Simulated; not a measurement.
The relaxed structure here is a generated cell of SiC: the first start was made by a random draw of sites in a space group, and the end was not matched to a known phase here, so it may be hypothetical. Known forms of SiC include space group No. 186, 216.

The end point of a relaxation of SiC. The numbers are results of PBEsol (plane waves to 420 eV, PAW, scalar-relativistic), not measurements.

```xyz
8
Lattice="-3.1049 3.1049 2.4061 3.1049 -3.1049 2.4061 3.1049 3.1049 -2.4061" Properties=species:S:1:pos:R:3 pbc="T T T"
C      4.5114     0.0000     0.0000
C      1.6983     0.0000     0.0000
C      0.0000     4.5114     0.0000
C      0.0000     1.6983     0.0000
Si     0.0000     0.0000     1.1123
Si     0.0000     3.1049     1.2030
Si     3.1049     0.0000     1.2030
Si     0.0000     0.0000     3.6999
```

Question: Find the space group and the Wyckoff positions (tolerance 0.01 Å).

Answer: Space group I4/mmm (No. 139); a = 6.210 Å, b = 6.210 Å, c = 4.812 Å, α = 90.00°, β = 90.00°, γ = 90.00°

```csv
atom,site,symmetry,x,y,z
C,8i,m2m.,0.0000,0.2735,0.0000
Si,4e,4mm,0.0000,0.0000,0.2311
Si,4d,-4m2,0.0000,0.5000,0.2500
```

Question: Give the shortest distances between elements (the closest pairs, up to four, under 3.6 Å).

Answer: C–Si 1.85 Å; Si–Si 2.22 Å; C–C 2.40 Å.

- Volume per atom: 11.60 Å³
- Band gap: no gap (metallic)
- Density of states at the Fermi level: about 0.30 states/eV/atom (0.05 eV Fermi–Dirac broadening, 12×12×12 k-mesh)

The run was made without spin polarisation, so magnetic states were not tested.

The run could not lose the symmetry of its start: the end is stationary, and may be a saddle point rather than a minimum.
